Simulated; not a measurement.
In r²SCAN in a plane-wave PAW code, GaAsO4 in the trigonal phase (P3_121; Ga on 3a, As on 3b, O on 6c, O on 6c) relaxes to a = 4.998 Å, c = 11.440 Å. Ga has 4 nearest neighbours from 1.83 Å (tetrahedral); As has 4 nearest neighbours from 1.68 Å (tetrahedral); O on 6c has 2 nearest neighbours from 1.68 Å (bent); O on 6c has 2 nearest neighbours from 1.69 Å (bent).

The Kohn–Sham gap is 4.13 eV (indirect). The valence maximum lies at M and the conduction minimum at Γ.

The first step of the workflow began from a Materials Project structure, measured or hypothetical; the Crystallography Open Database files this formula in space group No. 152, but the cells were not matched. Whether it is the stable phase at ambient conditions was not checked. Symmetry was held in the r²SCAN relaxation; whether a distortion lowers the energy is not shown. Scalar-relativistic: spin–orbit coupling is off unless named, which matters more the heavier the elements.

Potentials: the later of the program's two PAW sets.
